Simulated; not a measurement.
**Field gradients against strain in Mg2Si**

```xyz
3
Lattice="0.0000 3.1950 3.1950 3.1950 0.0000 3.1950 3.1950 3.1950 0.0000" Properties=species:S:1:pos:R:3 pbc="T T T"
Mg    1.5975    1.5975    1.5975
Mg    4.7925    4.7925    4.7925
Si    0.0000    0.0000    0.0000
```

Atom numbers follow the list: Mg1, Mg2, Si3.

The cell is COD entry 9009039, as deposited and not checked against the literature; nothing was relaxed. It differs from other determinations.

Theory: DFT, PBE, all-electron PAW with datasets made for the crystal, scalar-relativistic.

The runs use a Γ-centred 9×9×9 k mesh, Fermi–Dirac smearing of 0.05 eV, cutoff 140 eV (chosen by the program for this cell), no spin polarisation.

The strain is applied along the Cartesian axes of the cell as listed (the other components stay zero). Fractional coordinates are held (clamped ions).

The columns are Cartesian components of the electric field gradient at the nuclei, in 10²¹ V/m².


```tsv
εzz	Vzz at Si3
-0.0300	-0.33
-0.0200	-0.23
0.0000	0.00
0.0100	0.12
0.0200	0.24
0.0300	0.37
```

(1) Fit the series and give the gradient–strain slopes.

(2) One run, at εzz = -0.0100, is withheld. Predict its row.

Results:

(1) Least-squares fits y = p0 + p1 x + p2 x² to the rows give Vzz at Si3: p1 = 11.7, p2 = 22. The slopes p1 are in 10²¹ V/m² per unit strain, for clamped ions.

(2) The fits give -0.12; the run gave -0.12.

Cost: 7 timed runs behind this (inputs of 3 atoms) took 2.9 to 6.3 s of wall time each (median 4.1 s), on one thread of various Arm Neoverse and Intel Xeon processors. Launch command: `dft run input.yaml --threads 1 --pin off --max-ram 4096MiB --backend cpu --events-out ev --progress --plain --runs-dir out`. The hosts were shared with other jobs. The program was a development build.
